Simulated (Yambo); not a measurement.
SrO$_{2}$ (space group I4/mmm, No. 139) under isotropic strain of +1 % on all lattice vectors; a = b = c = 4.1766 Å, α = β = 129.75°, γ = 73.81°. With the G0W0 scissor the direct gap on the mesh is 5.05 eV. Axes are Cartesian, with cell vectors (Å) (-1.77, 1.77, 3.34), (1.77, -1.77, 3.34), (1.77, 1.77, -3.34).

Does this run resolve the lowest exciton, and if so, what are its energy and binding? (Yambo, PBEsol bands; 10×10×10 mesh, 2 valence and 3 conduction bands, static screening with 26 bands and a 4 Ry block, scissor 2.28 eV, Tamm-Dancoff.)

The mesh holds a bound state, but the numbers are provisional. These are vertical excitations (zero momentum). The lowest state lies at 3.38 eV (weak for light along x, 2 states within 2 meV), the direct quasiparticle gap on this mesh at 5.05 eV. Its binding energy, counted from that gap, is 1.67 eV; it spreads over about 790 k points of the mesh. Convergence with the mesh was not shown. The scissor comes from a G0W0 run whose convergence isn't established. 

Geometry strained from the cell relaxed with PBEsol, atoms relaxed again.
